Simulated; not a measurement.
PtAs₂ (space group Pa-3)

```yaml
crystal:
  lattice:
    - [5.94345, 0.00000, 0.00000]
    - [0.00000, 5.94345, 0.00000]
    - [0.00000, 0.00000, 5.94345]
  atoms:
    - { symbol: As, position: [0.38305, 0.38305, 0.38305] }
    - { symbol: As, position: [0.61695, 0.61695, 0.61695] }
    - { symbol: As, position: [0.11695, 0.61695, 0.88305] }
    - { symbol: As, position: [0.88305, 0.38305, 0.11695] }
    - { symbol: As, position: [0.88305, 0.11695, 0.61695] }
    - { symbol: As, position: [0.11695, 0.88305, 0.38305] }
    - { symbol: As, position: [0.61695, 0.88305, 0.11695] }
    - { symbol: As, position: [0.38305, 0.11695, 0.88305] }
    - { symbol: Pt, position: [0.00000, 0.00000, 0.00000] }
    - { symbol: Pt, position: [0.50000, 0.00000, 0.50000] }
    - { symbol: Pt, position: [0.50000, 0.50000, 0.00000] }
    - { symbol: Pt, position: [0.00000, 0.50000, 0.50000] }
```

The atoms are displaced by Q × the pattern below (from a DFPT mode at Γ, largest move 1; Q in Å), at fixed cell. It is one choice among 3 degenerate patterns.

| atom | x | y | z |
|---|---|---|---|
| As1 | -0.037 | -0.072 | -0.312 |
| As2 | -0.037 | -0.072 | -0.312 |
| As3 | -0.037 | -0.072 | 0.312 |
| As4 | -0.037 | -0.072 | 0.312 |
| As5 | 0.037 | -0.072 | -0.312 |
| As6 | 0.037 | -0.072 | -0.312 |
| As7 | 0.037 | -0.072 | 0.312 |
| As8 | 0.037 | -0.072 | 0.312 |
| Pt9 | -0.150 | 0.055 | -0.987 |
| Pt10 | -0.150 | 0.055 | 0.987 |
| Pt11 | 0.150 | 0.055 | -0.987 |
| Pt12 | 0.150 | 0.055 | 0.987 |

Calculation: LDA (plane waves to 420 eV, PAW, scalar-relativistic). k mesh 5×5×5 (Γ-centred), Fermi-Dirac smearing 0.05 eV. The energy includes the smearing's −TS. Compression counts positive. PtAs2 is run without spin polarisation. PtAs2 was relaxed with its symmetry unable to fall. Spin-orbit coupling is left out, though Pt is heavy. The zero of ΔE is the undisplaced structure.

```csv
Q (Å),−dE/dQ from forces (eV/Å),ΔE (eV/cell),P (GPa)
-0.180,12.727,…,1.82
-0.150,10.735,0.814,1.26
-0.120,8.661,0.523,…
-0.090,6.536,…,0.45
-0.060,4.376,0.132,0.20
-0.030,2.194,0.033,0.05
0.000,0.000,0.000,-0.01
0.030,-2.194,0.033,0.05
0.060,-4.376,0.132,0.20
0.090,-6.536,…,0.45
0.120,-8.661,0.523,…
0.150,-10.735,0.814,1.26
0.180,-12.727,…,1.82
```

Q: Fill in the missing entries.

A: 
- -0.180, ΔE (eV/cell): 1.167
- -0.120, P (GPa): 0.81
- -0.090, ΔE (eV/cell): 0.295
- 0.090, ΔE (eV/cell): 0.295
- 0.120, P (GPa): 0.81
- 0.180, ΔE (eV/cell): 1.167

(For displaced atoms, the force is minus the slope of the energy, and its curvature is a force constant, which sets phonon frequencies.)
